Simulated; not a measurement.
## A decomposition energy, worked out: Ge5Pd

Theory: DFT PBE, scalar-relativistic, plane waves, PAW. All cells share a 420 eV cutoff and Γ-centred k meshes spaced at most about 0.3 Å⁻¹ (about 0.25 or finer for metals, 2π included). No spin polarisation.

The zero of energy is the elements' standard structures at the same level; no fitted shifts are applied.

Temperature and zero-point effects are left out.

A trial structure of Ge5Pd (reached from: Be5Au type (F-43m); relaxed: space group F-43m (No. 216), a = 7.764 Å) has a formation energy of 0.384 eV/atom. At its composition the lowest mixture among the elements and 5 reference phases computed alike (others may be missing) consists of these:

```csv
phase,source,ΔE_f (eV/atom)
Ge (solid),element,-0.003
GePd (Pnma),Materials Project,-0.456
```

The lowest database cell of Ge (-0.003) lies slightly below the reference, hence the non-zero entry.

**Question.** Write the balanced decomposition and find its energy per atom, per formula unit and per mole of formula units.

**Answer.** Balancing Ge and Pd gives Ge5Pd → 4 Ge + GePd. The left side holds 6 atoms, and the products take 4/6 (Ge) and 2/6 (GePd) of them. The mixture therefore lies at 4/6 × (-0.003) + 2/6 × (-0.456) = -0.154 eV/atom. The reaction energy is -0.154 − (0.384) = -0.538 eV/atom. Times 6 atoms that is -3.228 eV per Ge5Pd, and times 96.485 it is -311 kJ per mole of Ge5Pd. Decomposition is downhill, so the trial structure is unstable against this mixture.
